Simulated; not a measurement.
Values for one crystal, relaxed and computed with LDA in a plane-wave PAW code; other levels are named.

* **Volume per atom**: 20.04 Å³
* **Band gap**: 1.45 eV (direct)
* **Static dielectric constant ε0 (ions relaxed, cell fixed)**: 9.55 (xx = yy), 9.48 (zz)
* **Conduction-band minimum**: at Γ
* **Formation energy from the elements (no fitted shifts)**: -0.74 eV/atom
* **Valence-band maximum**: at Γ
* **Largest static χ(2) component**: 46 pm/V

Q: Which compound is it?
A) MoSe2, P6_3/mmc (Mo on 2c, Se on 4f)
B) ZnSiP2, chalcopyrite
C) Zn2SeS, R3m (Zn on 3a, Zn on 3a, Se on 3a, S on 3a)
D) Sb2S3, Pnma (Pearson symbol oP20)

A: C, Zn2SeS, R3m (Zn on 3a, Zn on 3a, Se on 3a, S on 3a)

The first step of the workflow began from a Materials Project structure, measured or hypothetical; the Crystallography Open Database copy checked does not list it. Its standing as an ambient phase is unchecked. Symmetry was held in the LDA relaxation; of distortions, only those at the zone centre were tested. The references are the lowest solids computed at this level, not always the standard phases. Scalar-relativistic: spin–orbit coupling is off unless named, which matters more the heavier the elements.

Potentials: the later of the program's two PAW sets.
